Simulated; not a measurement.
Na2CO3 in space group P6_3/mmc (No. 194; Na on 2c, Na on 2a, C on 2d, O on 6h) under volume change, plane-wave PAW PBE, shape and atoms relaxed at each volume.

```json
[
 {"V (Å³/atom)": "11.613", "E − E(relaxed) (meV/atom)": "14.9", "P (GPa)": "4.58", "gap on the k-mesh (eV)": "3.54"},
 {"V (Å³/atom)": "11.996", "E − E(relaxed) (meV/atom)": "6.2", "P (GPa)": "2.77", "gap on the k-mesh (eV)": "3.41"},
 {"V (Å³/atom)": "12.379", "E − E(relaxed) (meV/atom)": "[?]", "P (GPa)": "[?]", "gap on the k-mesh (eV)": "[?]"},
 {"V (Å³/atom)": "12.762", "E − E(relaxed) (meV/atom)": "0.0", "P (GPa)": "0.00", "gap on the k-mesh (eV)": "3.19"},
 {"V (Å³/atom)": "13.144", "E − E(relaxed) (meV/atom)": "1.3", "P (GPa)": "-1.05", "gap on the k-mesh (eV)": "3.08"},
 {"V (Å³/atom)": "13.527", "E − E(relaxed) (meV/atom)": "4.8", "P (GPa)": "-1.94", "gap on the k-mesh (eV)": "2.98"},
 {"V (Å³/atom)": "13.910", "E − E(relaxed) (meV/atom)": "[?]", "P (GPa)": "[?]", "gap on the k-mesh (eV)": "[?]"}
]
```

Problem. Complete the blanks.

Solution. 
- 12.379, E − E(relaxed) (meV/atom): 1.5
- 12.379, P (GPa): 1.28
- 12.379, gap on the k-mesh (eV): 3.30
- 13.910, E − E(relaxed) (meV/atom): 10.3
- 13.910, P (GPa): -2.65
- 13.910, gap on the k-mesh (eV): 2.89

Problem. What does a third-order Birch–Murnaghan fit give for V₀, B₀ and B′?

Solution. V₀ = 12.76 Å³/atom, B₀ = 38.3 GPa, B′ = 5.0.

Problem. How does the gap respond to pressure near equilibrium?

Solution. dE_g/d ln V ≈ -3.6 eV, so dE_g/dP = −(dE_g/d ln V)/B₀ ≈ 94 meV/GPa (for the gap sampled on this mesh).

The workflow started from a Materials Project entry (that database holds measured and hypothetical structures alike); the Crystallography Open Database copy checked does not list it. COD files the formula under space group No. 12, so this cell is another polymorph or a model. Its standing as an ambient phase is unchecked. Symmetry was held in the PBE relaxation; whether a distortion lowers the energy is not shown.

Potentials: the later of the program's two PAW sets.
